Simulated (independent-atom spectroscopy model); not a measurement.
Calculated for a thin film: kinematic factor at the mean atomic weight, Rutherford cross section in the laboratory frame with L'Ecuyer screening, area = atoms × cross section. Energy loss, isotope splitting and nuclear resonances are left out, resolution is ideal, and atoms about as light as the ion give no peak. Conditions: 2.3 MeV ⁴He ions, scattering angle 170°.

Question: Which composition gives this spectrum?

```tsv
energy (keV)	relative intensity
1756	24.4
1848	57.2
2089	100.0
```

In this model the signal per atom, relative to the largest, is 0.162 for the peak at 1756, 0.229 for the peak at 1848, 1.00 for the peak at 2089.

A. HoCo₂Ge₂
B. HoCoGe₂
C. Ho₂Co₃Ge₅
D. Ho₃Co₂Ge₄

Answer: C. Assignments: 1756 Co, 1848 Ge, 2089 Ho. Intensity over signal per atom gives Co 24.4/0.162 ≈ 150, Ge 57.2/0.229 ≈ 250, Ho 100.0/1.00 ≈ 100, in the ratio 3 : 5 : 2.
